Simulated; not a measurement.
Relaxed free-standing sheet of Ba2N:

```yaml
crystal:
  lattice:
    - [3.93132, 0.00000, 0.00000]
    - [-1.96566, 3.40463, 0.00000]
    - [0.00000, 0.00000, 31.97350]
  periodic: [true, true, false]
  atoms:
    - { symbol: Ba, position: [0.00000, 0.00000, 0.45288] }
    - { symbol: N, position: [0.66667, 0.33333, 0.50000] }
    - { symbol: Ba, position: [0.33333, 0.66667, 0.54712] }
```

Method: DFT PBE+D3(BJ), scalar-relativistic, plane waves, PAW. Plane waves to 420 eV, a k mesh through Γ of 12×12×1 on the computed 3-atom cell and Gaussian smearing (0.10 eV); no spin polarisation. The sheet is isolated along c (Coulomb cut-off).

(1) Estimate the band gap on the sampled k points.

(2) Give the work function.

(3) Predict the Bader charges (e).

Spin-orbit coupling is left out, which matters for the bands of heavy elements. 

Results:

(1) None (metal).

(2) 3.00 eV.

(3) Ba1 0.87, N2 -1.73, Ba3 0.87.

Timing: the PBE+D3(BJ) single point behind this (3 atoms in its input) took 39 s on one thread (processor not recorded). The program was a development build.
